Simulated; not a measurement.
## Reading a calculation: CsCl-type AcSb

Computed with an electronic-structure code (plane waves, PAW, 600 eV cutoff): PBE, scalar-relativistic, no spin polarisation, 8×8×8 k-mesh, Gaussian smearing of 0.05 eV. The datasets are the program's generated set soft_2.

The start was a prototype's sites filled with these elements, not a measured cell.

The relaxed structure (symmetry read at 0.01 Å). The structure is cubic, space group Pm-3m (No. 221). Conventional cell: a = 4.097 Å, b = 4.097 Å, c = 4.097 Å, α = 90.00°, β = 90.00°, γ = 90.00°. Around Ac (site symmetry m-3m) lie 8 Sb at 3.55 Å. Sb (site symmetry m-3m) has 8 Ac at 3.55 Å as nearest neighbours. (Neighbours are counted to 15 % beyond the shortest distance.)

Results at this level of theory:

| Property | Result |
| --- | --- |
| Volume | 34.37 Å³/atom |
| Band gap | zero (metallic) |
| Density of states at the Fermi level | about 0.3 states/(eV·atom) |
| Bader charges | Ac 1.49; Sb -1.49 e |
| f electrons (orthogonalised atomic orbitals) | Ac 0.47 |
| Formation energy from the elements (0 K, uncorrected) | -0.97 eV/atom |
| Bulk modulus (Birch–Murnaghan) | 51 GPa |
| Pressure derivative B0′ | 4.2 |

Should it be a metal or an insulator?

Formal charges Ac³⁺, Sb³⁻ balance and leave closed shells on every ion, yet the run finds no gap: the anions' valence bands overlap the cations' empty bands by 0.5 eV on the mesh. A better functional would shrink the overlap, but with one this large it would likely leave a semimetal or metal.

How ionic is it?

Bader charges against formal ones: Ac +1.49 (+3), Sb −1.49 (−3). The cations give up 50 % of the formal charge; Bader charges stay under formal ones because the anions' density reaches into the cations' basins, the more so the higher the formal charge and the softer the anion.

How stiff is it, in energy terms?

B0·V0 = 50.5 GPa × 34.37 Å³ = 10.84 eV/atom sets the scale: near the minimum ΔE ≈ ½ B0 V0 x², with x = V/V0 − 1, and a pressure of 0.5 GPa squeezes the volume by about 1 %. At the ends of the curve: x = −5.5 % predicts 16.3 meV/atom and the run gives 18.0; x = +10.0 % predicts 54.4 meV/atom and the run gives 46.1. The curve is steeper than the parabola on the compressed side and flatter on the expanded side: the bulk modulus rises with pressure.

Spin–orbit coupling, which matters for such heavy elements, is left out.

Run times: 8 of the runs behind this (PBE single point; inputs of 2 atoms) took 2.9 to 15 s of wall time each (median 3.3 s), on 2 threads of Arm Neoverse V2. Launch command: `dft run input.yaml --threads 2 --pin off --max-ram 3072MiB --backend cpu --events-out ev --progress --plain --runs-dir out`. The hosts were shared, and the program was a development build.
